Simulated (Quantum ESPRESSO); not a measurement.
SiPF3O3, finding a planted mistake in a log

Computed values, not a measurement. The program is pw.x of Quantum ESPRESSO 7.5 (plane-wave density functional theory). The cell is made up: 8 atoms on a quartz lattice with one site empty, with randomly drawn elements, strain and displacements, not relaxed. PseudoDojo standard norm-conserving files (v0.5 for PBE, v0.4.1 for LDA and PBEsol) set the functional; there is no spin polarisation, spin-orbit coupling or dispersion term, and the masses in the input are unused placeholders.

Intended input:

```
&control calculation='scf', pseudo_dir='./dojo.nc.sr.pbe.v0_5.standard.upf', outdir='./o', disk_io='medium', tprnfor=.true., tstress=.true. /
&system ibrav=0, nat=8, ntyp=4, nbnd=30, ecutwfc=84.00895049, nosym=.true., tot_charge=0,
 occupations='smearing', smearing='fd', degauss=0.0018374661
/
&electrons conv_thr=7.350e-09, electron_maxstep=60, /
ATOMIC_SPECIES
F 1.0 F.upf
O 1.0 O.upf
P 1.0 P.upf
Si 1.0 Si.upf
CELL_PARAMETERS angstrom
5.082 0.0 0.0
-2.541 4.4012 0.0
0.0 0.0 5.5781
ATOMIC_POSITIONS angstrom
Si 2.4727 0.0533 3.7446
P 1.3601 2.2783 0.0299
F 1.4383 1.2142 4.3984
O 3.2911 0.6757 2.5481
O 2.7252 2.5471 0.5941
F 0.2943 1.8713 1.2282
F -1.1098 3.2562 3.0815
O 0.8258 3.794 4.8818
K_POINTS automatic
5 5 4 1 1 1
```

The log is shortened where brackets say so; the opening notice, blank lines, dates and the lines on written files are dropped, and the path of the files is cut. It prints rydbergs, bohrs and kilobars, and counts compression as positive stress. Where no state is partly filled, the Fermi energy that it prints is only some level between the filled and the empty states on the mesh, and need not lie in the true gap.

Log of the intended run:

```
     Program PWSCF v.7.5
     Parallel version (MPI & OpenMP), running on       1 processor cores
     Number of MPI processes:                 1
     Threads/MPI process:                     1
     [start-up lines left out]
     bravais-lattice index     =            0
     lattice parameter (alat)  =       9.6036  a.u.
     unit-cell volume          =     841.9546 (a.u.)^3
     number of atoms/cell      =            8
     number of atomic types    =            4
     number of electrons       =        48.00
     number of Kohn-Sham states=           30
     kinetic-energy cutoff     =      84.0090  Ry
     charge density cutoff     =     336.0358  Ry
     scf convergence threshold =      7.3E-09
     mixing beta               =       0.7000
     number of iterations used =            8  plain     mixing
     Exchange-correlation= PBE
                           (   1   4   3   4   0   0   0)
     [axes and pseudopotential details left out]
   Cartesian axes
     site n.     atom                  positions (alat units)
         1        Si     tau(   1) = (   0.4865604   0.0104880   0.7368359  )
         2        P      tau(   2) = (   0.2676309   0.4483078   0.0058835  )
         3        F      tau(   3) = (   0.2830185   0.2389217   0.8654860  )
         4        O      tau(   4) = (   0.6475994   0.1329595   0.5013971  )
         5        O      tau(   5) = (   0.5362456   0.5012003   0.1169028  )
         6        F      tau(   6) = (   0.0579103   0.3682212   0.2416765  )
         7        F      tau(   7) = (  -0.2183786   0.6407320   0.6063558  )
         8        O      tau(   8) = (   0.1624951   0.7465565   0.9606061  )
     number of k points=    50  Fermi-Dirac smearing, width (Ry)=  0.0018
                       cart. coord. in units 2pi/alat
        k(    1) = (   0.1000000   0.1732028   0.1138829), wk =   0.0400000
        k(    2) = (   0.1000000   0.1732028   0.3416486), wk =   0.0400000
     [further k points left out]
     Dense  grid:    87613 G-vectors     FFT dimensions: (  60,  60,  64)
     Estimated max dynamical RAM per process >     110.48 MB
     Initial potential from superposition of free atoms
     starting charge      47.9992, renormalised to      48.0000
     Starting wfcs are   32 randomized atomic wfcs
     total cpu time spent up to now is       16.5 secs
     per-process dynamical memory:    83.1 Mb
     Self-consistent Calculation
     iteration #  1     ecut=    84.01 Ry     beta= 0.70
     Davidson diagonalization with overlap
     ethr =  1.00E-02,  avg # of iterations =  3.0
     total cpu time spent up to now is       61.4 secs
     total energy              =    -268.39348488 Ry
     estimated scf accuracy    <       2.37409018 Ry
     iteration #  2     ecut=    84.01 Ry     beta= 0.70
     Davidson diagonalization with overlap
     ethr =  4.95E-03,  avg # of iterations =  3.0
     total cpu time spent up to now is      104.5 secs
     total energy              =    -267.45000190 Ry
     estimated scf accuracy    <      10.59915076 Ry
     [iterations 3 to 12 left out]
     iteration # 13     ecut=    84.01 Ry     beta= 0.70
     Davidson diagonalization with overlap
     ethr =  6.92E-10,  avg # of iterations =  3.0
     total cpu time spent up to now is      477.4 secs
     total energy              =    -269.53102980 Ry
     estimated scf accuracy    <       0.00000012 Ry
     iteration # 14     ecut=    84.01 Ry     beta= 0.70
     Davidson diagonalization with overlap
     ethr =  2.49E-10,  avg # of iterations =  1.2
     total cpu time spent up to now is      497.8 secs
     End of self-consistent calculation
     [lines on levels left out]
     the Fermi energy is     2.2023 ev
!    total energy              =    -269.53102981 Ry
     estimated scf accuracy    <          5.0E-09 Ry
     smearing contrib. (-TS)   =      -0.00000000 Ry
     internal energy E=F+TS    =    -269.53102981 Ry
     The total energy is F=E-TS. E is the sum of the following terms:
     one-electron contribution =    -158.80826600 Ry
     hartree contribution      =     101.63740591 Ry
     xc contribution           =     -65.40580264 Ry
     ewald contribution        =    -146.95436708 Ry
     convergence has been achieved in  14 iterations
     Forces acting on atoms (cartesian axes, Ry/au):
     atom    1 type  4   force =     0.05231829   -0.14087758   -0.28357546
     atom    2 type  3   force =     0.03678686    0.25861122    0.21533710
     atom    3 type  1   force =    -0.09722177   -0.00192644   -0.01355429
     atom    4 type  2   force =    -0.04007120   -0.00969019    0.07446849
     atom    5 type  2   force =    -0.09529856   -0.03883038   -0.07023417
     atom    6 type  1   force =     0.06147890    0.00506717   -0.12572678
     atom    7 type  1   force =     0.03993734    0.08689886    0.08582310
     atom    8 type  2   force =     0.04207014   -0.15925265    0.11746202
     Total force =     0.571893     Total SCF correction =     0.000102
     Computing stress (Cartesian axis) and pressure
          total   stress  (Ry/bohr**3)                   (kbar)     P=      -38.58
  -0.00034970  -0.00037749   0.00004045          -51.44      -55.53        5.95
  -0.00037749  -0.00021169   0.00030031          -55.53      -31.14       44.18
   0.00004045   0.00030031  -0.00022537            5.95       44.18      -33.15
     init_run     :     15.50s CPU     16.35s WALL (       1 calls)
     electrons    :    464.05s CPU    481.33s WALL (       1 calls)
     forces       :      4.41s CPU      4.50s WALL (       1 calls)
     stress       :     17.96s CPU     18.06s WALL (       1 calls)
     [timing details left out]
     PWSCF        :   8m22.23s CPU   8m40.83s WALL
     JOB DONE.
```

A second run was made from an input with one planted mistake. Its log:

```
     Program PWSCF v.7.5
     Parallel version (MPI & OpenMP), running on       1 processor cores
     Number of MPI processes:                 1
     Threads/MPI process:                     1
     [start-up lines left out]
     bravais-lattice index     =            0
     lattice parameter (alat)  =       9.6036  a.u.
     unit-cell volume          =     841.9546 (a.u.)^3
     number of atoms/cell      =            8
     number of atomic types    =            4
     number of electrons       =        48.00
     number of Kohn-Sham states=           48
     kinetic-energy cutoff     =      84.0090  Ry
     charge density cutoff     =     336.0358  Ry
     scf convergence threshold =      7.3E-09
     mixing beta               =       0.7000
     number of iterations used =            8  plain     mixing
     Exchange-correlation= PBE
                           (   1   4   3   4   0   0   0)
     [axes and pseudopotential details left out]
   Cartesian axes
     site n.     atom                  positions (alat units)
         1        Si     tau(   1) = (   0.4865604   0.0104880   0.7368359  )
         2        P      tau(   2) = (   0.2676309   0.4483078   0.0058835  )
         3        F      tau(   3) = (   0.2830185   0.2389217   0.8654860  )
         4        O      tau(   4) = (   0.6475994   0.1329595   0.5013971  )
         5        O      tau(   5) = (   0.5362456   0.5012003   0.1169028  )
         6        F      tau(   6) = (   0.0579103   0.3682212   0.2416765  )
         7        F      tau(   7) = (  -0.2183786   0.6407320   0.6063558  )
         8        O      tau(   8) = (   0.1624951   0.7465565   0.9606061  )
     number of k points=    50  Fermi-Dirac smearing, width (Ry)=  0.0272
                       cart. coord. in units 2pi/alat
        k(    1) = (   0.1000000   0.1732028   0.1138829), wk =   0.0400000
        k(    2) = (   0.1000000   0.1732028   0.3416486), wk =   0.0400000
     [further k points left out]
     Dense  grid:    87613 G-vectors     FFT dimensions: (  60,  60,  64)
     Estimated max dynamical RAM per process >     125.80 MB
     Initial potential from superposition of free atoms
     starting charge      47.9992, renormalised to      48.0000
     Starting wfcs are   32 randomized atomic wfcs +   16 random wfcs
     total cpu time spent up to now is       19.9 secs
     per-process dynamical memory:    93.7 Mb
     Self-consistent Calculation
     iteration #  1     ecut=    84.01 Ry     beta= 0.70
     Davidson diagonalization with overlap
     ethr =  1.00E-02,  avg # of iterations =  6.4
     total cpu time spent up to now is       87.7 secs
     total energy              =    -268.48292361 Ry
     estimated scf accuracy    <       2.27814833 Ry
     iteration #  2     ecut=    84.01 Ry     beta= 0.70
     Davidson diagonalization with overlap
     ethr =  4.75E-03,  avg # of iterations =  2.1
     total cpu time spent up to now is      138.6 secs
     total energy              =    -267.47995857 Ry
     estimated scf accuracy    <      10.52211047 Ry
     [iterations 3 to 11 left out]
     iteration # 12     ecut=    84.01 Ry     beta= 0.70
     Davidson diagonalization with overlap
     ethr =  3.24E-09,  avg # of iterations =  1.0
     total cpu time spent up to now is      604.9 secs
     total energy              =    -269.54341817 Ry
     estimated scf accuracy    <       0.00000019 Ry
     iteration # 13     ecut=    84.01 Ry     beta= 0.70
     Davidson diagonalization with overlap
     ethr =  4.02E-10,  avg # of iterations =  1.0
     total cpu time spent up to now is      644.3 secs
     End of self-consistent calculation
     [lines on levels left out]
     the Fermi energy is     2.3561 ev
!    total energy              =    -269.54341819 Ry
     estimated scf accuracy    <          4.5E-09 Ry
     smearing contrib. (-TS)   =      -0.03403345 Ry
     internal energy E=F+TS    =    -269.50938474 Ry
     The total energy is F=E-TS. E is the sum of the following terms:
     one-electron contribution =    -158.87701578 Ry
     hartree contribution      =     101.74195755 Ry
     xc contribution           =     -65.41995943 Ry
     ewald contribution        =    -146.95436708 Ry
     convergence has been achieved in  13 iterations
     Forces acting on atoms (cartesian axes, Ry/au):
     atom    1 type  4   force =     0.03950190   -0.14605309   -0.24969384
     atom    2 type  3   force =     0.03075905    0.25387759    0.21818933
     atom    3 type  1   force =    -0.08316434   -0.02441630   -0.03729327
     atom    4 type  2   force =    -0.03103688   -0.00496247    0.05678858
     atom    5 type  2   force =    -0.08954034   -0.03591394   -0.06699717
     atom    6 type  1   force =     0.05534118    0.00534323   -0.10789216
     atom    7 type  1   force =     0.04257670    0.08831062    0.08145688
     atom    8 type  2   force =     0.03556273   -0.13618563    0.10544164
     Total force =     0.535785     Total SCF correction =     0.000057
     Computing stress (Cartesian axis) and pressure
          total   stress  (Ry/bohr**3)                   (kbar)     P=      -24.72
  -0.00030869  -0.00037587  -0.00002488          -45.41      -55.29       -3.66
  -0.00037587  -0.00012405   0.00031421          -55.29      -18.25       46.22
  -0.00002488   0.00031421  -0.00007141           -3.66       46.22      -10.51
     init_run     :     19.36s CPU     19.73s WALL (       1 calls)
     electrons    :    599.28s CPU    624.40s WALL (       1 calls)
     forces       :      7.22s CPU      7.38s WALL (       1 calls)
     stress       :     26.78s CPU     26.96s WALL (       1 calls)
     [timing details left out]
     PWSCF        :  10m53.11s CPU  11m19.64s WALL
     JOB DONE.
```

Question: what was wrong in the second input?

Answer: the smearing is too wide. The input lines that differ, file-writing options aside:

```
- &system ibrav=0, nat=8, ntyp=4, nbnd=30, ecutwfc=84.00895049, nosym=.true., tot_charge=0,
+ &system ibrav=0, nat=8, ntyp=4, nbnd=48, ecutwfc=84.00895049, nosym=.true., tot_charge=0,
-  occupations='smearing', smearing='fd', degauss=0.0018374661
+  occupations='smearing', smearing='fd', degauss=0.0271944984
```

|  | intended run | run with the mistake |
| --- | --- | --- |
| free energy (eV) | -3667.156 | -3667.325 |
| smearing term -TS (eV) | 0.0000 | -0.4630 |
| pressure (GPa) | -3.86 | -2.47 |
| largest force component (eV/Å) | 7.291 | 6.527 |
| largest change of a force component (eV/Å) |  | 0.871 |
| iterations | 14 | 13 |

For scale, a rerun of the intended cell at 1437 eV and a 7 x 7 x 6 mesh moved values by no more than 0.003 eV in energy, 0.02 GPa in stress and 0.002 eV/Å in force. The number of bands, nbnd, was set by rule from the electron count and the smearing, so it follows the mistake.